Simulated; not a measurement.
Consider the following.

InP:
```
CELL_PARAMETERS angstrom
      0.00000     2.93912     2.93912
      2.93912     0.00000     2.93912
      2.93912     2.93912     0.00000
ATOMIC_POSITIONS crystal
  P  0.75000 0.75000 0.75000
  In 0.00000 0.00000 0.00000
```

This is the PBEsol-relaxed structure.

Problem. All from the unnamed program at the PBEsol level (PAW), unless another level is named. Give the Born charges (a third of the trace).

Solution. P -2.52, In +2.52 e.

Problem. Give the electronic dielectric constant ε∞ (DFPT).

Solution. 11.6.

Problem. Next, the largest static χ(2) component?

Solution. 260 pm/V in magnitude.

Space group F-43m (zinc blende). Symmetry was held in the PBEsol relaxation. Scalar-relativistic: spin–orbit coupling is off unless named, which matters more the heavier the elements.

Potentials: the later of the program's two PAW sets.
